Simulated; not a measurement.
**AlPt₂ and its competing phases**

Computed with DFT PBE, scalar-relativistic, plane waves, PAW. All cells share a 420 eV cutoff and Γ-centred k meshes spaced at most about 0.3 Å⁻¹ (about 0.25 or finer for metals, 2π included). No spin polarisation.

The zero of energy is the elements' standard structures at the same level; no fitted shifts are applied.

These are static total energies at zero pressure. These runs have no spin–orbit coupling, which can matter for Pt.

The competitors are the elements and 8 reference phases of this chemical system (from databases or known types: Al21Pt8, Al2Pt, Al3Pt, Al3Pt2, Al3Pt5, AlPt, AlPt2, AlPt3), relaxed at the same level; other known phases may be missing.

The candidate was reached from: random cell.

Space group Fm-3m (No. 225). a = 5.824 Å, b = 5.824 Å, c = 5.824 Å, α = 90.00°, β = 90.00°, γ = 90.00°
| atom | site | symmetry | x | y | z |
| --- | --- | --- | --- | --- | --- |
| Al | 4a | m-3m | 0.0000 | 0.0000 | 0.0000 |
| Pt | 8c | -43m | 0.2500 | 0.7500 | 0.7500 |

Question: Where does it stand against these competitors?

Answer: Not the lowest form: another structure of the same formula lies lower. Its formation energy is -0.793 eV/atom. The lowest competing phase at this composition is this:

| phase | space group | source | share of atoms | ΔE_f (eV/atom) |
| --- | --- | --- | --- | --- |
| AlPt2 | Pmma (No. 51) | Materials Project | 1.0000 | -0.851 |

The candidate lies 58 meV/atom above this phase (59 meV/atom from unrounded values). The candidate matches no cell in the subsets of the Crystallography Open Database and the Materials Project at hand. It is metastable at best. Whether it is a true minimum wasn't tested by phonons. It has the fluorite type.
